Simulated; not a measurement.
Given:

Be2Sn (fluorite or antifluorite type, Fm-3m), a = 5.761 Å, b = 5.761 Å, c = 5.761 Å, α = 90.00°, β = 90.00°, γ = 90.00°; the cell used has 3 atoms.

This is the PBEsol-relaxed structure.

All from PBEsol (plane waves, PAW), unless another level is named. Give the bulk modulus (Birch–Murnaghan fit).

77.1 GPa.

Predict the highest zone-centre frequency.

357 cm⁻¹.

A made-up cell: these elements were put on the sites of a structure type; neither database checked (COD, Materials Project) lists it. Whether it is the stable phase at ambient conditions was not checked. The cell was relaxed with PBEsol under the symmetry of its start; whether a distortion lowers the energy is not shown. As this level gives no gap, phonon frequencies hold no LO–TO term and depend on the k-mesh and smearing (Fermi–Dirac, 0.1 eV here). Spin–orbit coupling is left out wherever it is not named.

Potentials: the earlier of the program's two PAW sets. The files were generated under PBE; for other functionals the program regenerates the frozen cores, and for LDA and PBEsol the local potential too.
